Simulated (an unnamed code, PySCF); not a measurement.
BrPb (SMILES [Br][Pb], multiplicity 2): values from several kinds of calculation

**Molecular properties.** Dipole moment: 3.57 D (B3LYP/def2-TZVPD, PySCF) [1]. Dipole moment: 4.15 D (M06-2X/def2-TZVPD, PySCF) [1]. Dipole moment: 3.24 D (PBE/def2-TZVPD, PySCF) [2]. Dipole moment: 3.60 D (PBE0/def2-TZVPD, PySCF) [2]. Atomisation energy De: 328.5 kJ/mol (CCSD(T)/CBS(def2-TZVPPD,def2-QZVPPD), the unnamed code) [3]. Vertical ionisation energy (to the singlet): 6.87 eV (CCSD(T)/CBS(def2-TZVPPD,def2-QZVPPD), the unnamed code) [3].

[1] gas phase, geometry B3LYP-D3(BJ)/def2-TZVP. [2] gas phase, geometry PBE-D3(BJ)/def2-TZVP. [3] geometry B3LYP-D3(BJ)/def2-TZVP (unnamed code). Frozen core, no spin-orbit coupling.

Each value carries the errors of the level beside it; levels differ from row to row.
